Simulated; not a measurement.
NbHO₃:
```yaml
crystal:
  lattice:
    - [3.81653, 0.00000, 0.00000]
    - [0.00000, 4.10136, 0.00000]
    - [0.00000, 0.00000, 4.06639]
  atoms:
    - { symbol: Nb, position: [0.50000, 0.50000, 0.43537] }
    - { symbol: O, position: [0.50000, 0.00000, 0.53978] }
    - { symbol: O, position: [0.00000, 0.50000, 0.50407] }
    - { symbol: O, position: [0.50000, 0.50000, 0.99880] }
    - { symbol: H, position: [0.50000, 0.00000, 0.77853] }
```

Relaxed with r²SCAN.

**Question.** Give charges and volumes of the independent atoms from Bader basins, with the unnamed program at the r²SCAN level (PAW).

**Answer.** 

```tsv
atom	Bader charge (e)	Bader volume (Å³)
Nb1	+2.88	9.5
O2	-1.23	15.7
O3	-1.16	16.3
O4	-1.11	16.9
H5	+0.61	2.5
```

Space group Pmm2. The start of the workflow was typed in or built on a structure type; neither database checked (COD, Materials Project) lists it. Its standing as an ambient phase is unchecked. The cell was relaxed with r²SCAN under the symmetry of its start; its stability against distortions is not shown here. The workflow began spin-polarised and lost its moments. The cell computed holds one magnetic atom, so no antiferromagnetic order was within reach.

Potentials: the earlier of the program's two PAW sets. The files were generated under PBE; for other functionals the program regenerates the frozen cores, and for LDA and PBEsol the local potential too.
